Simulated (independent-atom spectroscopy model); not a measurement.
X-ray reflectivity of Co / Pt / VO₂ / MoS₂ / SiC

Calculated: specular X-ray reflectivity by Parratt recursion with Névot-Croce roughness and Henke factors; no beam divergence or background; θ is the grazing angle of incidence, not 2θ. Photon energy 17479.3 eV; layers from the top.

```tsv
layer	density (g/cm³)	thickness (nm)	roughness of its top (nm)
Co	8.61	14.2	0.12
Pt	21.33	40.4	0.18
VO₂	4.14	20.6	0.18
MoS₂	4.9	9.73	0.37
SiC	3.21	substrate	0.4
```

(θ (°), log₁₀ R): (0.060, -0.01), (0.070, -0.01), (0.080, -0.01), (0.090, -0.02), (0.100, -0.02), (0.110, -0.02), (0.120, -0.03), (0.130, -0.03), (0.140, -0.03), (0.150, -0.04), (0.160, -0.05), (0.170, -0.06), (0.180, -0.08), (0.190, -0.11), (0.200, -0.19), (0.210, -0.41), (0.220, -0.76), (0.230, -0.42), (0.240, -0.28), (0.250, -0.27), (0.260, -0.34), (0.270, -0.54), (0.280, -0.93), (0.290, -1.41), (0.300, -1.49), (0.310, -1.42), (0.320, -1.27), (0.330, -1.21), (0.340, -1.31), (0.350, -1.28), (0.360, -1.43), (0.370, -1.74), (0.380, -1.77), (0.390, -2.14), (0.400, -3.28), (0.410, -4.47), (0.420, -2.73), (0.430, -2.13), (0.440, -2.16), (0.450, -2.25)

The reflectivity stays below one half from 0.26° on. Away from its ends the grid shows 4 minima deeper than 0.02 in log₁₀ R, and log₁₀ R is -2.2 at 0.45°. Above the critical angle this step would barely resolve the fastest fringes.
